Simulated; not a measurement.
**All-electron single point on Rb2Fe**

System: Rb2Fe in a generated model structure, space group P-3m1, 3 atoms, 53.05 Å³ an atom.

Lattice vectors (Å):
```
 4.8280  0.0000  0.0000
-2.4140  4.1811  0.0000
 0.0000  0.0000  7.8840
```

```tsv
atom	x	y	z (fractional)
Fe1	0.0000	0.0000	0.0000
Rb2	0.3333	0.6667	0.2500
Rb3	0.6667	0.3333	0.7500
```

DFT with all electrons, full-potential LAPW; PBE, scalar-relativistic, point nuclei, basis target 0.025 meV an atom. Sampling: 5×5×3 Γ-centred k-points, Fermi–Dirac smearing of 0.1 eV. No spin polarisation. The k mesh is on the coarse side. No moments are allowed, though the real material may carry them. Atoms are numbered as listed.

Question: What forces and stress does this run give?

Answer: 
```
atom  Fx (eV/Å)  Fy (eV/Å)  Fz (eV/Å)
 Fe1      0.000      0.000      0.000
 Rb2      0.000      0.000     -0.020
 Rb3      0.000      0.000      0.020
```

Stress tensor (GPa, compression positive), pressure 0.34 GPa:
```
0.36 0.00 0.00
0.00 0.36 0.00
0.00 0.00 0.29
```

Run time: the PBE single point behind this (3 atoms in its input) took 47 s of wall time on one thread (processor not recorded). The command was `dft run in.yaml --backend cpu --pin off --plain --threads 1 --events-out e.ndjson --runs-dir o`. The host was shared with other jobs. The program was a development build.
